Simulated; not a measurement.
Relaxed TiPbO₃ (cubic perovskite):

```yaml
crystal:
  lattice:
    - [3.96654, 0.00000, 0.00000]
    - [0.00000, 3.96654, 0.00000]
    - [0.00000, 0.00000, 3.96654]
  atoms:
    - { symbol: Pb, position: [0.00000, 0.00000, 0.00000] }
    - { symbol: Ti, position: [0.50000, 0.50000, 0.50000] }
    - { symbol: O, position: [0.00000, 0.50000, 0.50000] }
    - { symbol: O, position: [0.50000, 0.50000, 0.00000] }
    - { symbol: O, position: [0.50000, 0.00000, 0.50000] }
```

Scan: atom 3 (O, nearest neighbour Ti at 1.983 Å; its periodic images, 4.0 Å or more away, move with it) is displaced along Cartesian [111], direction (0.577, 0.577, 0.577) in Cartesian axes, by s. The other atoms stay.

The numbers are results of PBE (plane waves to 420 eV, PAW, scalar-relativistic), not measurements. k mesh 7×7×7 (Γ-centred), Fermi-Dirac smearing 0.05 eV. Energies are smeared free energies. Spin-orbit coupling is left out, though Pb is heavy. The PAW data are the program's earlier set. This is a high-temperature form of TiPbO3. TiPbO3 is run without spin polarisation. TiPbO3 was relaxed with its symmetry unable to fall. ΔE is measured from the undisplaced structure.

```csv
s (Å),ΔE (meV/cell)
-0.590,1030
-0.472,617
-0.354,withheld
-0.236,137
-0.118,33
0.000,0
0.118,33
0.236,137
0.354,withheld
0.472,617
0.590,1030
```

Task: Fit an even polynomial form (powers 2, 4) to the given rows and predict ΔE at s = -0.354.

Result: Least squares on the 9 given rows: ΔE = (2412)·s² + (1576)·s⁴, in meV/cell with s in Å; root-mean-square residual 1.3 meV/cell. At -0.354 the fit gives 327 meV/cell; the calculation gives 325 meV/cell, so the interpolation is off by 2 (+0.6 %). The quadratic term alone would give 302 meV/cell.

(For displaced atoms, the force is minus the slope of the energy, and its curvature is a force constant, which sets phonon frequencies.)
